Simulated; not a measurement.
YSi$_{2}$Ru$_{2}$:
```xyz
5
Lattice="-2.0894 2.0894 4.7955 2.0894 -2.0894 4.7955 2.0894 2.0894 -4.7955" Properties=species:S:1:pos:R:3 pbc="T T T"
Y      0.0000     0.0000     0.0000
Si     0.0000     0.0000     3.5316
Si     0.0000     0.0000     6.0594
Ru     2.0894     0.0000     2.3977
Ru     0.0000     2.0894     2.3977
```

Relaxed with PBE. Special points in fractions of this cell's reciprocal vectors: Γ (0.000, 0.000, 0.000); X (0.000, 0.000, 0.500); P (0.250, 0.250, 0.250); N (0.000, 0.500, 0.000); M (0.500, 0.500, -0.500); S (0.297, 0.703, -0.297); S0 (-0.297, 0.297, 0.297); R (-0.095, 0.095, 0.500); G (0.500, 0.500, -0.095).

### Question
List the band energies nearest the Fermi level at these points for PBE in a plane-wave PAW code.

### Answer
In eV from the Fermi level; about four levels below and three above (degenerate sets whole), none deeper than 8.9 eV; points with the same levels are listed once.

```tsv
k	below	above
Γ	-0.45 -0.33 -0.33 -0.19	0.08 1.44 3.03
X	-0.79 -0.65 -0.54 -0.42	1.77 1.99 3.75
P	-0.64 -0.64 -0.62 -0.57	1.90 1.90 3.38
N	-1.79 -1.68 -0.74 -0.21	0.93 2.92 3.11
M	-2.31 -2.19 -2.19 -0.07	0.42 0.42 1.33
S	-1.75 -1.46 -1.42 -1.37	1.14 1.29 2.06
R	-1.92 -1.24 -0.66 -0.35	0.50 1.78 2.06
```

Space group I4/mmm. The workflow started from a Materials Project entry (that database holds measured and hypothetical structures alike); the Crystallography Open Database files this formula in space group No. 139, but the cells were not matched. Whether it is the stable phase at ambient conditions was not checked. The PBE relaxation kept the symmetry of its start; whether a distortion lowers the energy is not shown. The run is not spin-polarised. Scalar-relativistic: spin–orbit coupling is off unless named, which matters more the heavier the elements.

Potentials: the later of the program's two PAW sets.
